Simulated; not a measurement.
A run. Input:

Input:
```yaml
crystal:
  lattice:
    - [3.2596253802, 0.0, 0.0]
    - [-1.6298126901, 2.8229183861, 0.0]
    - [0.0, 0.0, 39.0]
  periodic: [true, true, false]
  atoms:
    - { symbol: Te, position: [0.0, 0.0, 0.4188792128] }
    - { symbol: Mo, position: [0.6666666667, 0.3333333333, 0.4702826849] }
    - { symbol: C, position: [0.0, 0.0, 0.5] }
    - { symbol: Mo, position: [0.3333333333, 0.6666666667, 0.5297173151] }
    - { symbol: Te, position: [0.0, 0.0, 0.5811207872] }
kpoints:
  mp_grid: { grid: [24, 24, 1] }
hamiltonian:
  xc: r2scan
  dispersion: d4
  pseudopotentials: { kind: paw }
scf:
  occupations: { method: gaussian, width: 0.05 }
checkpoint: { read: metal.run }
output: { write_density: true, elf: true, volumetric_format: npy }
```

Output (shortened):

```
Pseudopotential: Te, paw, valence charge 16
Pseudopotential: Mo, paw, valence charge 14
Pseudopotential: C, paw, valence charge 4
Functional definition: r2SCAN
Crystal: 5 atoms, lattice volume = 358.865 Å³
Basis set: ecut = 500 eV, 8957 PW (Γ), exchange–correlation on 96×96×1152 points (64 copies of the dense FFT grid, shifted against one another)
Bands: 39, of which v1, the nominal top of the filled ones, is band 32 counted from 1 (31 counted from 0)
Symmetry: 12 space group operations
Space group: P-3m1 (ITA 164), of the structure as read, at distance tolerance 7.1e-5 Å
k-points: 61 of 576
Stability of the state it starts from, as read at its close in the unpolarized treatment …
iter 1 solved again at ethr=5.10e-8 eV; its pass at ethr=3.10e-3 eV (dr2=3.26e-5 eV) is discarded
SCF iter   1: F=—  HF=-24177.218641 eV  |F-HF|=—  |Δ(HF+E_count)|=         —  Δρ=3.83e-7  dr2=1.97e-10  dr2_τ=1.04e-10  ethr=5.10e-8  ⟨swp⟩=7.7  Hψ=29284  notcnv=0
preconditioner: auto → LDOS
SCF iter   2: F=-24177.218641 eV  HF=-24177.218641 eV  |F-HF|=4.15e-10  |Δ(HF+E_count)|=   1.29e-7  Δρ=4.92e-7  dr2=5.37e-10  dr2_τ=1.33e-10  ethr=1.00e-12  ⟨swp⟩=15.5  Hψ=15460  notcnv=0
SCF 1 converged in 2 iterations: F = -24177.218641 eV  dr2 = 5.37e-10
SCF converged after 2 iterations
Stability not checked: this state was not tested for a lower state beside it, because too few of the mixer's solves of this state at the end of the SCF gave a …
Free energy (F): -24177.218641 eV
Harris-Foulkes:  -24177.218641 eV  (|F-HF|=4.15e-10)
Internal energy: -24177.215303 eV  (E = F + TS)
E sigma→0 (E₀):  -24177.216972 eV
Entropy (-TS):   -0.003338 eV (-0.668 meV/atom)
Fermi energy:    -3.910491 eV
--- Per-component energies (eV) ---
  E_band       = -1878.735353
  E_kinetic    = 1333.187728
  E_local      = -284388.827229  (includes V_loc(G=0)·N_el)
  E_nonlocal   = -308.767348
  E_hartree    = 141658.149269
  E_xc         = -636.214459
  E_vxc        = -803.375459  (∫ρ·V_xc dr)
  E_paw        = -15908.178537  (= ΣΔE_a)
  E_vpaw       = -1078.407589  (= ΣTr[D̂ρ^β])
  E_aug_tail   = -0.000069  (compensation charges beyond the density's cutoff)
  E_vtau       = 51.154252  (kinetic-family band-sum trace: ∫τ·v_τ [+ j·A + Jᵃ·Aᵃ] dr)
  E_ewald      = 134074.074430
  E_disp       = -0.741618  (pairwise vdW)
  E_core_change = 0.102530  (= ΣΔE_core)
  E_smearing   = -0.003338  (= −TS)
  E_closure    = 0.000000  (closes the sum)
  Σ components = -24177.218641   (vs F -24177.218641, Δ=0.00e0)
  [band-id]    e_kinetic+e_local+e_nonlocal+2·e_hartree+e_vxc+e_vpaw+e_augmentation_tail+e_vtau = -1878.737176   (vs E_band -1878.735353, Δ=-1.82e-3)
--- Band table (eV; the first three rows and the last of 61) ---
  k-point 0: bands = ["-67.5470", "-67.4797", "-42.4473", "-42.4473", "-42.4472", "-42.4472", "-42.3591", "-42.3589", "-42.3572", "-42.3572", "-42.3571", "-42.3571", "-41.2016", "-40.7866", "-40.7547", "-40.7547", "-40.6864", "-40.6864", "-18.9124", …
  k-point 1: bands = ["-67.5463", "-67.4795", "-42.4474", "-42.4474", "-42.4463", "-42.4462", "-42.3587", "-42.3585", "-42.3578", "-42.3577", "-42.3574", "-42.3572", "-41.1991", "-40.7958", "-40.7569", "-40.7513", "-40.6911", "-40.6867", "-18.8792", …
  k-point 2: bands = ["-67.5440", "-67.4787", "-42.4479", "-42.4478", "-42.4435", "-42.4434", "-42.3600", "-42.3597", "-42.3579", "-42.3577", "-42.3573", "-42.3570", "-41.1918", "-40.8178", "-40.7630", "-40.7469", "-40.7045", "-40.6877", "-18.7801", …
  k-point 60: bands = ["-67.4791", "-67.4791", "-42.4293", "-42.4293", "-42.4137", "-42.4137", "-42.3829", "-42.3829", "-42.3806", "-42.3806", "-42.3306", "-42.3298", "-41.0526", "-41.0438", "-41.0438", "-40.8664", "-40.7709", "-40.7709", "-16.2185", …
  the weakly bound empty levels are not read free of the cell's end (no_gap_told)
```

Cost: around 70 core-seconds (rough) on shared cores.

The layer was typed in or built on a layer type; whether it exists free-standing was not checked. The cell was relaxed with r²SCAN+D4 under the symmetry of its start; whether a distortion lowers the energy is not shown. No spin polarisation was allowed. Scalar-relativistic: spin–orbit coupling is off unless named, which matters more the heavier the elements.

Potentials: the later of the program's two PAW sets.

The program is a plane-wave DFT code.
